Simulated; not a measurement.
SnO$_{2}$ (rutile), relaxed with PBE (plane waves, PAW): a = 4.8275 Å, b = 4.8275 Å, c = 3.2381 Å, α = 90.00°, β = 90.00°, γ = 90.00°.

- gap (eV) = 0.68
- ΔH_f (eV/atom) = -1.60
- B₀ by P(V) fit (GPa) = 165
- K_Hill (GPa) = 172
- G_Hill (GPa) = 84.2
- ε∞ = 4.85
- ε0 = 13.0
- highest Γ mode, no LO–TO term (cm⁻¹) = 706
- electron conductivity mass (mₑ) = 0.17
- Θ_D (K) = 509

The same phase is relaxed and computed with LDA in the same code. What are the cell and these values now?

a = b = 4.723 Å, c = 3.190 Å, α = β = γ = 90.00°.

* **gap (eV)**: 1.16
* **ΔH_f (eV/atom)**: -1.79
* **B₀ by P(V) fit (GPa)**: 202
* **K_Hill (GPa)**: 208
* **G_Hill (GPa)**: 92.5
* **ε∞**: 4.54
* **ε0**: 12.0
* **highest Γ mode, no LO–TO term (cm⁻¹)**: 755
* **electron conductivity mass (mₑ)**: 0.20
* **Θ_D (K)**: 529

All cells were relaxed under the symmetry of their starts (and spin orders); stability against distortions was not tested throughout. Scalar-relativistic: spin–orbit coupling is off unless named, which matters more the heavier the elements.

Potentials: the later of the program's two PAW sets.

The program is a plane-wave DFT code.

Formation energies count from the lowest solids of the elements computed at the same level, not from gases.
